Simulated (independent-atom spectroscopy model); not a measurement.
**Angle-resolved photoemission from 21 nm GaAs on GaN**

Model calculation of the angle-resolved photoelectron peak ratio of a uniform film on a substrate, with effective attenuation lengths from TPP-2M inelastic mean free paths (nominal band gaps) corrected for elastic scattering by the single-scattering albedo, Dirac-Hartree-Slater cross sections, magic-angle geometry in the dipole approximation. Angles are from the surface normal. Film GaAs (5.16 g/cm³) on GaN (6.15 g/cm³), photon energy 9251.7 eV, peaks As 2s (film) and N 1s (substrate).

Attenuation lengths: 11.1 nm for the film peak in the film, 12.6 nm for the substrate peak in the film and 10.6 nm in the substrate.

The ratio is R = R∞·[1 − exp(−d/(L_f cos θ))]/exp(−d/(L_s cos θ)), with L_f and L_s the first two lengths and R∞ = 13.44 the ratio of the bulk signals, which holds the third.

```csv
emission angle (°),film/substrate ratio
0,60.7
10,62.6
20,68.9
30,82.1
40,109
45,133
50,171
55,239
```
